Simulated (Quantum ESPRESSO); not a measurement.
**Ba$_{2}$ZrTiO$_{6}$ (Fm-3m) under strain**

```
CELL_PARAMETERS angstrom
      0.00000     4.14671     4.14671
      4.14671     0.00000     4.14671
      4.14671     4.14671     0.00000
ATOMIC_POSITIONS crystal
  Ba 0.25000 0.25000 0.25000
  Ba 0.75000 0.75000 0.75000
  Zr 0.50000 0.50000 0.50000
  Ti 0.00000 0.00000 0.00000
  O  0.24320 0.75680 0.24320
  O  0.75680 0.24320 0.75680
  O  0.24320 0.75680 0.75680
  O  0.75680 0.24320 0.24320
  O  0.24320 0.24320 0.75680
  O  0.75680 0.75680 0.24320
```
The cell was made here from a computed Materials Project entry: atoms relaxed in the unchanged cell (PBE without dispersion, pw.x of a modified build of Quantum ESPRESSO, symmetry kept). The parent is Ba2ZrTiO6 in Fm-3m; whether this form has been observed was not checked. Stability against distortions was not tested. The run has no spin polarisation.

The last row's change in full: strained by +2 % along the cube axis and by -1 % across it, atoms relaxed (PBE, pw.x of Quantum ESPRESSO); the other rows go along the same path.

Method: field gradients by the PAW reconstruction of the field gradient on a scalar-relativistic PBE ground state (Quantum ESPRESSO, JTH datasets), 22.5 Ha, k-mesh 5×5×5 through Γ. Values are those of the named site's first atom. Cores are frozen. Against all-electron runs on small test molecules, this scheme's |Vzz| missed by −2 to +6 % on O. Ba, Zr, Ti had no test against all-electron runs. Spin–orbit coupling is left out, a limit on Ba. Static lattice: thermal averaging is not included.

```json
[
 {"axial strain (%)": "-2", "Vzz Ba (a.u.)": "-0.039", "Vzz Zr (a.u.)": "-0.421", "Vzz Ti (a.u.)": "-0.388", "Vzz O2 (a.u.)": "0.010"},
 {"axial strain (%)": "0", "Vzz Ba (a.u.)": "0.000", "Vzz Zr (a.u.)": "0.000", "Vzz Ti (a.u.)": "0.000", "Vzz O2 (a.u.)": "0.105"},
 {"axial strain (%)": "+2", "Vzz Ba (a.u.)": "0.074", "Vzz Zr (a.u.)": "0.376", "Vzz Ti (a.u.)": "0.376", "Vzz O2 (a.u.)": "0.193"}
]
```

As single numbers, gradients under 0.02 a.u. lie near what cutoff and mesh leave (some 0.003 a.u. in our sweeps); these rows share cutoff and mesh counts, so their differences are steadier.
